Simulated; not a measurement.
**YRh2, a known structure type with other elements, at an estimated volume**

```
Rh Y
1.0
     0.00000    3.76648    3.76648
     3.76648    0.00000    3.76648
     3.76648    3.76648    0.00000
Rh Y
4 2
Direct
  0.62500 0.62500 0.62500
  0.12500 0.62500 0.62500
  0.62500 0.62500 0.12500
  0.62500 0.12500 0.62500
  0.00000 0.00000 0.00000
  0.25000 0.25000 0.25000
```

Level: PBEsol, no spin polarisation; 420 eV; 8×8×8 Γ-centred mesh; fermi-dirac occupations (width 0.1 eV); the program, fixed geometry.

Is the cell too large or too small?

The pressure is -5.6 GPa (compression positive), so with the atoms held at these fractions the cell would first shrink.

How is the charge shared?

Bader charges in e: Y +1.55, Rh -0.78. In the mean Y gives up most and Rh takes most.

What do density and ELF say about some of the short contacts?

Rh–Rh at 2.66 Å: least valence density 0.39 e/Å³ and ELF 0.28 there. Rh–Y at 3.12 Å: least valence density 0.17 e/Å³ and ELF 0.17 there. Y–Y at 3.26 Å: least valence density 0.09 e/Å³ and ELF 0.05 there. These are pseudo-fields; inside the PAW spheres they differ from the all-electron ones.

What happens at the Fermi level?

It is a metal, with about 3.5 states/eV a cell as the mean within 0.25 eV of the Fermi level, mostly Rh d (75 %) and Y d (18 %).

Is it stable against the elements?

-0.72 eV an atom against the elements' usual phases (free molecules for gases, crystals otherwise, with no correction for O₂ or N₂), so it is bound against them; other compounds may still compete. Relaxing would lower it.

Origin: a known structure type with other elements, at an estimated volume, so it need not be a known compound.

Time and hardware: the run behind this (6 atoms in its input) took 35 s of wall time on one thread (processor not recorded). Command: `dft run input.yaml --threads 1 --pin off --max-ram 2560MiB --backend cpu --events-out ev --progress --plain --runs-dir out`. The program was a development build.
